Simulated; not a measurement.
## HfB2: stiffness from a series of strains

```yaml
crystal:
  lattice:
    - [3.14000, 0.00000, 0.00000]
    - [-1.57000, 2.71932, 0.00000]
    - [0.00000, 0.00000, 3.48000]
  atoms:
    - { symbol: Hf, position: [0.00000, 0.00000, 0.00000] }
    - { symbol: B, position: [0.33333, 0.66667, 0.50000] }
    - { symbol: B, position: [0.66667, 0.33333, 0.50000] }
```

Atoms are numbered in the order listed.

The geometry is COD entry 1510711, unchecked; take it as a test cell.

No spin–orbit coupling, which matters for the heavy atoms here.

Method: DFT, PBEsol, all-electron LAPW, scalar-relativistic.

Numerical set-up: a Γ-centred 15×15×12 k mesh, Fermi–Dirac smearing of 0.03 eV, basis error target 1 meV/atom, no spin polarisation.

The strain is applied along the Cartesian axes of the cell as listed (γ is the engineering shear, twice εxy = εyz = εzx). Fractional coordinates are held (clamped ions).

σ is the change of stress from the unstrained cell, whose pressure is -4.30 GPa (positive in compression); in σ tension is positive, so slopes are stress–strain coefficients at that pressure. In a metal the k mesh adds noise.

Only quantities that a quadratic follows smoothly over the whole series are listed; rougher ones are left out.

```
      γ  σxy (GPa)  σyz (GPa)
-0.0200      -5.48      -5.37
 0.0000       0.00       0.00
 0.0100       2.65       2.60
 0.0200       5.24       5.12
```

Task: Fit the series and read off the stiffness at zero strain.

Result: Least-squares fits y = p0 + p1 x + p2 x² to the rows give σxy (GPa): p1 = 268, p2 = -300; σyz (GPa): p1 = 262, p2 = -320.

Task: One run, at γ = -0.0100, is withheld. Predict its row.

Result: The fits give -2.71, -2.65; the run gave -2.71, -2.66.

Run times: 5 timed runs behind this (inputs of 3 atoms) took 78 s to 5.2 min of wall time each (median 4.9 min), on one thread of Arm Neoverse V1 or Intel Xeon Platinum 8124M (Skylake/Cascade Lake). Launch command: `dft run input.yaml --threads 1 --pin off --max-ram 4096MiB --backend cpu --events-out ev --progress --plain --runs-dir out`. The hosts were shared, so the times are rough. The program was a development build.
